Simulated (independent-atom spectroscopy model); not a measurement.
## X-ray reflectivity of SiO₂ / MgO

Calculated: specular X-ray reflectivity by Parratt recursion with Névot-Croce roughness and Henke factors; no beam divergence or background; θ is the grazing angle of incidence, not 2θ. Photon energy 8047.8 eV; layers from the top.

```tsv
layer	density (g/cm³)	thickness (nm)	roughness of its top (nm)
SiO₂	2.03	6.77	0.44
MgO	3.58	substrate	0.16
```

```
θ (°)  log₁₀ R
  0.1    -0.01
 0.15    -0.01
  0.2    -0.01
 0.25    -0.03
  0.3    -1.19
 0.35    -2.51
  0.4    -3.79
 0.45    -2.80
  0.5    -2.58
 0.55    -2.54
  0.6    -2.58
 0.65    -2.67
  0.7    -2.81
 0.75    -2.99
  0.8    -3.23
 0.85    -3.53
  0.9    -3.95
 0.95    -4.63
    1    -6.29
 1.05    -4.82
  1.1    -4.35
 1.15    -4.14
  1.2    -4.04
 1.25    -4.02
  1.3    -4.06
 1.35    -4.14
  1.4    -4.28
 1.45    -4.47
  1.5    -4.75
 1.55    -5.14
  1.6    -5.81
 1.65    -6.57
  1.7    -5.70
 1.75    -5.29
  1.8    -5.08
 1.85    -4.97
  1.9    -4.94
 1.95    -4.96
    2    -5.03
 2.05    -5.15
  2.1    -5.32
 2.15    -5.56
  2.2    -5.87
 2.25    -6.24
  2.3    -6.40
 2.35    -6.18
  2.4    -5.95
 2.45    -5.79
  2.5    -5.70
 2.55    -5.67
```

The reflectivity stays below one half from 0.3° on. Away from its ends the grid shows 4 minima deeper than 0.02 in log₁₀ R, and log₁₀ R is -5.7 at 2.55°.
